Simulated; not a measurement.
Given:

KNdTe₂:
```yaml
crystal:
  lattice:
    - [2.28218, 1.31762, 8.04133]
    - [-2.28218, 1.31762, 8.04133]
    - [0.00000, -2.63523, 8.04133]
  atoms:
    - { symbol: Nd, position: [0.00000, 0.00000, 0.00000], spin: 3.3 }
    - { symbol: Te, position: [0.26234, 0.26234, 0.26234], spin: -0.1 }
    - { symbol: Te, position: [0.73766, 0.73766, 0.73766], spin: -0.1 }
    - { symbol: K, position: [0.50000, 0.50000, 0.50000] }
```

This is the PBEsol-relaxed structure.

Question: All from DFT-PBEsol with PAW potentials, unless another level is named. Give the band gap.

Answer: 0.40 eV (smallest direct gap 0.40 eV).

Question: Give the weight of the conduction-edge state by species (Voronoi cells).

Answer: Nd 98 %.

Question: What about the conduction-band minimum?

Answer: at L (3 equivalent valleys).

Question: Next, the weight of the valence-edge state by species (Voronoi cells)?

Answer: Nd 90 %, Te 10 %.

Space group R-3m. The workflow started from an entry of the Crystallography Open Database (COD). Its standing as an ambient phase is unchecked. The PBEsol relaxation kept the symmetry of its start; its stability against distortions is not shown here. The final state is ferromagnetic, the only order run, not a proven ground state. The cell computed holds one magnetic atom, so no antiferromagnetic order was within reach. Caveat: open 4f shells can settle in a state that is not the lowest. No Hubbard U is applied, and PBEsol alone places open 4f levels poorly, so the gap and the Nd character of both band edges belong to this level of theory and are no guide to the measured gap. Spin–orbit coupling is left out wherever it is not named.

Potentials: the later of the program's two PAW sets.
